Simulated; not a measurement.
## Is this Ga₂O stable against decomposition?

These are results of DFT PBE, scalar-relativistic, plane waves, PAW, not measurements. All cells share a 420 eV cutoff and Γ-centred k meshes spaced about 0.3 Å⁻¹ or finer (0.25 for metals, 2π included). No spin polarisation.

The zero of energy is the elements' standard structures at the same level (O₂ as a molecule); no fitted shifts are applied.

All energies are static (0 K, no zero-point motion).

The competitors are the elements and 2 reference phases of this chemical system (from databases or known types: Ga2O, Ga2O3), relaxed at the same level; other known phases may be missing.

The candidate was reached from: a relaxed cell, shaken at random and relaxed again.

Space group Ibam (No. 72). a = 4.554 Å, b = 8.013 Å, c = 5.481 Å, α = 90.00°, β = 90.00°, γ = 90.00°
```json
{"atom": "Ga", "site": "8j", "symmetry": "..m", "x": "0.3377", "y": "0.1668", "z": "0.0000"}
{"atom": "O", "site": "4b", "symmetry": "222", "x": "0.0000", "y": "0.5000", "z": "0.2500"}
```

The lowest competing mixture at this composition:

| phase | space group | source | share of atoms | ΔE_f (eV/atom) |
| --- | --- | --- | --- | --- |
| Ga | - | element | 0.4444 | -0.0013 |
| Ga2O3 | C2/m (No. 12) | Materials Project | 0.5556 | -1.823 |

The lowest database cell of Ga (-0.0013) lies slightly below the reference, hence the non-zero entry.

Question: What are the hull's energy here, the candidate's formation energy and its margin?

Answer: The hull lies at -1.013 eV/atom, the weighted sum of the last column. The candidate has -0.835 eV/atom, which is 178 meV/atom above it. The candidate matches no cell in the subsets of the Crystallography Open Database and the Materials Project at hand. It is metastable at best. Phonons aren't part of this comparison.
